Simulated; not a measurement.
A starting guess for C:

```yaml
crystal:
  lattice:
    - [0.00000, 1.77500, 1.77500]
    - [1.77500, 0.00000, 1.77500]
    - [1.77500, 1.77500, 0.00000]
  atoms:
    - { symbol: C, position: [0.75000, 0.75000, 0.75000] }
    - { symbol: C, position: [0.50000, 0.50000, 0.50000] }
```

Q: What pressure does plane-wave PAW PBEsol find here?

A: 1.4 GPa.

Q: Cell and atoms are relaxed under the start's symmetry. What changes?

A: The volume grows by 0.3 % and the energy changes by 0 meV/atom; space group Fd-3m. Structure at the end of this first relaxation, on an 11×11×11 k-mesh:
```yaml
crystal:
  lattice:
    - [0.00000, 1.77684, 1.77684]
    - [1.77684, 0.00000, 1.77684]
    - [1.77684, 1.77684, 0.00000]
  atoms:
    - { symbol: C, position: [0.75000, 0.75000, 0.75000] }
    - { symbol: C, position: [0.50000, 0.50000, 0.50000] }
```

The PBEsol relaxation kept the symmetry of its start.

Potentials: the later of the program's two PAW sets.
